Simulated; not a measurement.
CsCl-type RaSe: a workflow

Level of theory: DFT, PBEsol, scalar-relativistic, no spin polarisation; plane waves to 600 eV with PAW datasets, Γ-centred 8×8×8 mesh, 0.05 eV Gaussian smearing. The datasets are the program's generated set soft_2.

This is a trial structure: the heavier alkaline earths' oxides and chalcogenides take the rock-salt structure.

The start:

```
Ra Se
1.0
     4.25319    0.00000    0.00000
     0.00000    4.25319    0.00000
     0.00000    0.00000    4.25319
Ra Se
1 1
Direct
  0.00000 0.00000 0.00000
  0.50000 0.50000 0.50000
```

The first steps of the search for zero pressure:

```csv
run,level,k-mesh,kind,V (Å³/atom),P (GPa),gap on the mesh (eV)
1,PBEsol,8×8×8,fixed cell,38.47,-4.9,1.50
2,PBEsol,8×8×8,fixed cell,37.20,-4.3,1.66
```

Q: At which volume does PBEsol reach zero pressure?

A: 32.29 Å³/atom, about 16.1 % under the start.

The steps that followed:

```csv
run,level,k-mesh,kind,V (Å³/atom),P (GPa),E − E(final) (meV/atom),gap on the mesh (eV)
3,PBEsol,8×8×8,fixed cell,35.34,-3.1,31.7,1.64
4,PBEsol,8×8×8,fixed cell,33.58,-1.5,6.1,1.58
5,PBEsol,8×8×8,fixed cell,32.29,0.0,0.0,1.52
```

The final structure (symmetry read at 0.01 Å). It takes space group Pm-3m (No. 221, cubic). Conventional cell: a = 4.012 Å, b = 4.012 Å, c = 4.012 Å, α = 90.00°, β = 90.00°, γ = 90.00°. Ra (site symmetry m-3m) has 8 Se at 3.47 Å as nearest neighbours. Se (site symmetry m-3m) is surrounded by 8 Ra at 3.47 Å. (Neighbours are counted to 15 % beyond the shortest distance.)

- At the final geometry the gap, band path included, is 1.52 eV.
- The equation of state gives B0 = 42 GPa and B0′ = 4.4.
- The elastic tensor is positive definite (smallest eigenvalue 14.5 GPa).
- Against the elements' standard states, run alike and uncorrected, the formation energy is -1.80 eV/atom.
- The runs in the table took roughly 0.7 core-minutes.

**What lies behind the numbers.**

Formal charges Ra²⁺, Se²⁻ balance and leave closed shells on every ion, so a band insulator is expected, and the gap is 1.52 eV.

Shannon's ionic radii give a check on the bond lengths: Ra²⁺ with 8 neighbours 1.48 Å + Se²⁻ 1.98 Å (six-fold value) = 3.46 Å against a computed mean of 3.47 Å. Sums and bonds agree within 3 %, so ion sizes set the bond lengths.

Semilocal functionals underestimate band gaps, commonly by a third or more. Scalar-relativistic only: spin–orbit splittings of the heavy atoms' levels are missing.
